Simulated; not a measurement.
PbI2:
```cif
data_I12Pb6
_chemical_formula_sum 'Pb6 I12'
_space_group_name_H-M_alt 'R-3m :H'
_space_group_IT_number 166
_space_group_name_Hall '-R 3 2"'
_cell_length_a 4.59390
_cell_length_b 4.59390
_cell_length_c 42.85120
_cell_angle_alpha 90.000
_cell_angle_beta 90.000
_cell_angle_gamma 120.000
loop_
_atom_site_label
_atom_site_type_symbol
_atom_site_symmetry_multiplicity
_atom_site_Wyckoff_symbol
_atom_site_fract_x
_atom_site_fract_y
_atom_site_fract_z
_atom_site_occupancy
Pb1 Pb 3 a 0.00000 0.00000 0.00000 1
Pb2 Pb 3 b 0.00000 0.00000 0.50000 1
I1 I 6 c 0.00000 0.00000 0.12302 1
I2 I 6 c 0.00000 0.00000 0.28969 1
```
(The calculation used a cell of 6 atoms; values per cell refer to that cell.)

Relaxed with r²SCAN+D4.

Question: Which orbitals make up the states near the band edges in DFT-r²SCAN+D4 with PAW potentials?

Answer: Top 1 eV of the valence band: I 5p 92 %, Pb 6s 6 %. Bottom 1 eV of the conduction band: Pb 6p 75 %, I 5p 16 %. Projections are on Löwdin-orthogonalised atomic valence shells; empty p or d shells of many metals are not among them.

Question: Tabulate the density of states.

Answer: States/eV per cell of 6 atoms, in 0.25 eV bins, energy from the valence-band maximum.

```tsv
E (eV)	total	I 5p	Pb 6p	Pb 6s
-7.85	0.00	0.00	0.00	0.00
-7.60	2.48	0.36	0.00	2.09
-7.35	7.99	1.14	0.00	6.48
-7.10	3.90	0.54	0.00	2.94
-6.85	1.63	0.23	0.00	1.16
-6.60	0.00	0.00	0.00	0.00
-6.35	0.00	0.00	0.00	0.00
-6.10	0.00	0.00	0.00	0.00
-5.85	0.00	0.00	0.00	0.00
-5.60	0.00	0.00	0.00	0.00
-5.35	0.00	0.00	0.00	0.00
-5.10	0.00	0.00	0.00	0.00
-4.85	0.00	0.00	0.00	0.00
-4.60	0.00	0.00	0.00	0.00
-4.35	0.00	0.00	0.00	0.00
-4.10	0.00	0.00	0.00	0.00
-3.85	0.00	0.00	0.00	0.00
-3.60	0.00	0.00	0.00	0.00
-3.35	0.00	0.00	0.00	0.00
-3.10	2.73	1.86	0.81	0.00
-2.85	6.36	4.52	1.73	0.01
-2.60	4.58	3.38	1.10	0.02
-2.35	6.29	4.78	1.38	0.03
-2.10	9.99	7.86	1.92	0.05
-1.85	8.84	7.16	1.52	0.04
-1.60	5.66	4.83	0.73	0.03
-1.35	9.55	8.76	0.62	0.07
-1.10	11.72	11.08	0.42	0.10
-0.85	13.05	12.70	0.14	0.07
-0.60	4.21	3.80	0.04	0.33
-0.35	9.59	8.21	0.08	1.22
-0.10	3.42	2.91	0.03	0.46
0.15	0.00	0.00	0.00	0.00
0.40	0.00	0.00	0.00	0.00
0.65	0.00	0.00	0.00	0.00
0.90	0.00	0.00	0.00	0.00
1.15	0.00	0.00	0.00	0.00
1.40	0.00	0.00	0.00	0.00
1.65	0.00	0.00	0.00	0.00
1.90	0.00	0.00	0.00	0.00
2.15	0.00	0.00	0.00	0.00
2.40	0.00	0.00	0.00	0.00
2.65	0.01	0.00	0.01	0.00
2.90	0.50	0.04	0.40	0.00
3.15	1.60	0.18	1.25	0.00
3.40	4.20	0.68	3.10	0.00
3.65	8.51	1.54	6.23	0.00
3.90	8.07	1.70	5.75	0.00
4.15	11.52	2.71	7.93	0.00
4.40	7.61	2.07	4.75	0.00
4.65	5.96	1.74	3.64	0.00
4.90	0.01	0.00	0.00	0.00
5.15	0.00	0.00	0.00	0.00
5.40	0.00	0.00	0.00	0.00
5.65	0.00	0.00	0.00	0.00
5.90	0.97	0.01	0.01	0.00
6.15	2.39	0.03	0.03	0.00
6.40	3.45	0.03	0.04	0.00
6.65	4.09	0.03	0.03	0.00
6.90	3.23	0.02	0.02	0.00
7.15	2.63	0.01	0.02	0.00
7.40	3.79	0.02	0.06	0.00
```

The first step of the workflow began from a Materials Project structure, measured or hypothetical; the Crystallography Open Database files this formula in space group No. 166, but the cells were not matched. It is not the phase usual at ambient conditions (space group No. 164). Symmetry was held in the r²SCAN+D4 relaxation; whether a distortion lowers the energy is not shown. Scalar-relativistic: spin–orbit coupling is off unless named, which matters more the heavier the elements.

Potentials: the later of the program's two PAW sets.
